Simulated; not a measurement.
Input, command and steps of a relaxation.

```yaml
crystal:
  lattice:
    - [4.4263572141, 0.0, 0.0]
    - [0.0, 4.4263572141, 0.0]
    - [0.0, 0.0, 7.0589375122]
  atoms:
    - { symbol: "Y", position: [0.0, 0.0, 0.0] }
    - { symbol: "Y", position: [0.5, 0.5, 0.0] }
    - { symbol: Mg, position: [0.5, 0.0, 0.67] }
    - { symbol: Mg, position: [0.0, 0.5, 0.33] }
    - { symbol: Au, position: [0.5, 0.0, 0.2056] }
    - { symbol: Au, position: [0.0, 0.5, 0.7944] }
basis:
  ecutwfc: 420
kpoints:
  mp_grid: { grid: [4, 4, 4] }
hamiltonian:
  xc: pbe
scf:
  occupations: { method: gaussian, width: 0.1 }
  lower_state_search: "off"
output:
  forces: true
  stress: true
  eigenvalues: true
relax:
  adjacent_minimum: "off"
  f_tol: 0.04
  max_steps: 70
  cell: { stress_tol: 0.4 }
```

```bash
dft run input.yaml --threads 1 --pin off --max-ram 2560MiB --backend cpu --events-out ev --progress --plain --runs-dir out
```

Method: DFT PBE, scalar-relativistic, plane waves, PAW.

Of 8 frames 8 are shown, positions in Å and forces in eV/Å; the SCF threshold varies from step to step. Steps run on the plane waves of an earlier cell, with a Pulay correction in the pressure. The basis is chosen afresh for the last frame, the zero of the energies, and at times for earlier ones too; energy and pressure can step there, also at an unchanged geometry. Where two frames share a geometry here, they differ by under 2 meV/atom and 0.3 GPa.

```xyz
6
Lattice="4.4264 0.0000 0.0000 0.0000 4.4264 0.0000 0.0000 0.0000 7.0589" Properties=species:S:1:pos:R:3:forces:R:3 pbc="T T T" step=1 free_energy_over_end_meV_per_atom=437.31 pressure_GPa=18.82
Y     0.0000    0.0000    0.0000    0.0000    0.0000    0.0000
Y     2.2132    2.2132    0.0000    0.0000    0.0000    0.0000
Mg    2.2132    0.0000    4.7295    0.0000    0.0000   -1.3384
Mg    0.0000    2.2132    2.3294    0.0000    0.0000    1.3384
Au    2.2132    0.0000    1.4513    0.0000    0.0000    3.9317
Au    0.0000    2.2132    5.6076    0.0000    0.0000   -3.9317
6
Lattice="4.5947 0.0000 0.0000 0.0000 4.5947 0.0000 0.0000 0.0000 7.1803" Properties=species:S:1:pos:R:3:forces:R:3 pbc="T T T" step=2 free_energy_over_end_meV_per_atom=92.83 pressure_GPa=4.35
Y     0.0000    0.0000    0.0000    0.0000    0.0000    0.0000
Y     2.2973    2.2973    0.0000    0.0000    0.0000    0.0000
Mg    2.2973    0.0000    4.7445    0.0000    0.0000   -0.8873
Mg    0.0000    2.2973    2.4358    0.0000    0.0000    0.8873
Au    2.2973    0.0000    1.6746    0.0000    0.0000    1.1840
Au    0.0000    2.2973    5.5057    0.0000    0.0000   -1.1840
6
Lattice="4.6495 0.0000 0.0000 0.0000 4.6495 0.0000 0.0000 0.0000 7.1071" Properties=species:S:1:pos:R:3:forces:R:3 pbc="T T T" step=3 free_energy_over_end_meV_per_atom=14.36 pressure_GPa=1.35
Y     0.0000    0.0000    0.0000    0.0000    0.0000    0.0000
Y     2.3247    2.3247    0.0000    0.0000    0.0000    0.0000
Mg    2.3247    0.0000    4.4976    0.0000    0.0000   -0.1418
Mg    0.0000    2.3247    2.6095    0.0000    0.0000    0.1418
Au    2.3247    0.0000    1.7689    0.0000    0.0000    0.2268
Au    0.0000    2.3247    5.3382    0.0000    0.0000   -0.2268
6
Lattice="4.7150 0.0000 0.0000 0.0000 4.7150 0.0000 0.0000 0.0000 7.0177" Properties=species:S:1:pos:R:3:forces:R:3 pbc="T T T" step=4 free_energy_over_end_meV_per_atom=8.01 pressure_GPa=0.70
Y     0.0000    0.0000    0.0000    0.0000    0.0000    0.0000
Y     2.3575    2.3575    0.0000    0.0000    0.0000    0.0000
Mg    2.3575    0.0000    4.4074    0.0000    0.0000    0.1213
Mg    0.0000    2.3575    2.6103    0.0000    0.0000   -0.1213
Au    2.3575    0.0000    1.7528    0.0000    0.0000   -0.1285
Au    0.0000    2.3575    5.2649    0.0000    0.0000    0.1285
6
Lattice="4.8494 0.0000 0.0000 0.0000 4.8494 0.0000 0.0000 0.0000 6.8900" Properties=species:S:1:pos:R:3:forces:R:3 pbc="T T T" step=5 free_energy_over_end_meV_per_atom=2.23 pressure_GPa=-0.53
Y     0.0000    0.0000    0.0000    0.0000    0.0000    0.0000
Y     2.4247    2.4247    0.0000    0.0000    0.0000    0.0000
Mg    2.4247    0.0000    4.3291    0.0000    0.0000    0.0907
Mg    0.0000    2.4247    2.5609    0.0000    0.0000   -0.0907
Au    2.4247    0.0000    1.6597    0.0000    0.0000   -0.1217
Au    0.0000    2.4247    5.2303    0.0000    0.0000    0.1217
6
Lattice="4.8671 0.0000 0.0000 0.0000 4.8671 0.0000 0.0000 0.0000 6.8307" Properties=species:S:1:pos:R:3:forces:R:3 pbc="T T T" step=6 free_energy_over_end_meV_per_atom=1.21 pressure_GPa=-0.36
Y     0.0000    0.0000    0.0000    0.0000    0.0000    0.0000
Y     2.4336    2.4336    0.0000    0.0000    0.0000    0.0000
Mg    2.4336    0.0000    4.3089    0.0000    0.0000    0.0250
Mg    0.0000    2.4336    2.5218    0.0000    0.0000   -0.0250
Au    2.4336    0.0000    1.6336    0.0000    0.0000   -0.0580
Au    0.0000    2.4336    5.1970    0.0000    0.0000    0.0580
6
Lattice="4.8649 0.0000 0.0000 0.0000 4.8649 0.0000 0.0000 0.0000 6.7966" Properties=species:S:1:pos:R:3:forces:R:3 pbc="T T T" step=7 free_energy_over_end_meV_per_atom=0.93 pressure_GPa=0.06
Y     0.0000    0.0000    0.0000    0.0000    0.0000    0.0000
Y     2.4324    2.4324    0.0000    0.0000    0.0000    0.0000
Mg    2.4324    0.0000    4.2887    0.0000    0.0000    0.0126
Mg    0.0000    2.4324    2.5079    0.0000    0.0000   -0.0126
Au    2.4324    0.0000    1.6153    0.0000    0.0000    0.0139
Au    0.0000    2.4324    5.1813    0.0000    0.0000   -0.0139
6
Lattice="4.8649 0.0000 0.0000 0.0000 4.8649 0.0000 0.0000 0.0000 6.7966" Properties=species:S:1:pos:R:3:forces:R:3 pbc="T T T" step=8 free_energy_over_end_meV_per_atom=0.00 pressure_GPa=0.13
Y     0.0000    0.0000    0.0000    0.0000    0.0000    0.0000
Y     2.4324    2.4324    0.0000    0.0000    0.0000    0.0000
Mg    2.4324    0.0000    4.2887    0.0000    0.0000    0.0122
Mg    0.0000    2.4324    2.5079    0.0000    0.0000   -0.0122
Au    2.4324    0.0000    1.6153    0.0000    0.0000    0.0138
Au    0.0000    2.4324    5.1813    0.0000    0.0000   -0.0138
```

The start puts this composition into another compound's structure type, which needn't suit it. At the end the space group is P4/nmm (tolerance 0.05 Å).

It took 68 s on 1 thread of Arm Neoverse V1, with other jobs on the host, peak memory 0.46 GiB.

The k mesh is coarse. Spin–orbit coupling is left out, which can shift energies with elements as heavy as these.